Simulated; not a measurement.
Surface loss at microwave frequencies, Drude damping in the near infrared and electronic heat conduction all follow from the resistivity and the plasma energy of a metal.

fcc Au serves as the reference. Frequency 10 GHz, photon energy 0.8 eV, T = 300 K, Lorenz number 2.44×10⁻⁸ WΩ/K². All rows are cubic metals, run without spin polarisation.

Computed with a plane-wave PAW program. resistivity, plasma energy, N(E_F): LDA, Boltzmann equation with harmonic phonons, 300 K, mean over directions.

Spin–orbit coupling is left out unless named.

| crystal | ρ (μΩ·cm) | ħω_p (eV) | N(E_F) (states/eV/atom) |
|---|---|---|---|
| fcc Au, reference | 2.3 | 9.0 | 0.28 |
| RuAl (CsCl type) | 6.4 | 8.0 | 0.77 |
| TiN (rock salt) | 13 | 8.0 | 0.39 |
| fcc Ag | 1.6 | 9.4 | 0.26 |

Working rules: R_s = √(πfμ₀ρ) = 6.283 mΩ × √(f ρ); ħγ = ħε₀ω_p²ρ = 0.1345 meV × (ħω_p)² ρ; quality = ω/γ; κ_e = L₀T/ρ = 732/ρ.

### Question
Compute surface resistance, damping ħγ, Drude quality and electronic κ for TiN, showing the steps.

### Answer

R_s = 6.283 × √(10 × 13) = 72 mΩ; ħγ = 0.1345 × 8.0² × 13 = 112 meV; Drude quality: 800/112 = 7.1; κ_e = 732/13 = 56 W/(m·K).

### Question
Put the candidates in order of Drude quality, highest first.

### Answer
The same steps for every row:

```
crystal            surface resistance (mΩ)  damping ħγ (meV)  Drude quality  electronic κ (W/(m·K))
-----------------  -----------------------  ----------------  -------------  ----------------------
fcc Au, reference                       30              25.1             32                     320
RuAl (CsCl type)                        50              55.1             15                     110
TiN (rock salt)                         72               112            7.1                      56
fcc Ag                                  25              19.0             42                     460
```

Ranking by Drude quality, highest first: fcc Ag (42 ± 7.9), fcc Au (32 ± 6.0), RuAl (15 ± 2.8), TiN (7.1 ± 1.3). The ± follows from allowances picked for this note (resistivity 12 %, plasma energy 4 %, 12 % for the model), carried to first order and added in quadrature; ≈ joins neighbours closer than their two ± added in quadrature. At the edge of that rule, so that a last digit could turn the call: fcc Au and fcc Ag. On this figure 1 of 3 candidates do clearly better than the reference.

Only phonon scattering is included, so films lose more. Interband absorption, often the larger optical loss, is outside the Drude quality. Resistivities move by up to 12 % from half the mesh. The rows are a sample of cubic metals; oxides, V to Ni (no spin in these runs) and Tl, Pb, Bi were not drawn. Limits of the draw: cubic metals without O, V to Ni, Tl, Pb or Bi. As a rule kept out of such tables: 4f compounds, open-shell compounds run without a Hubbard term, cells found unstable in the tests at hand, cells close to a higher symmetry, and runs set to a pressure or over 12 % in volume from the crystal's fullest run.
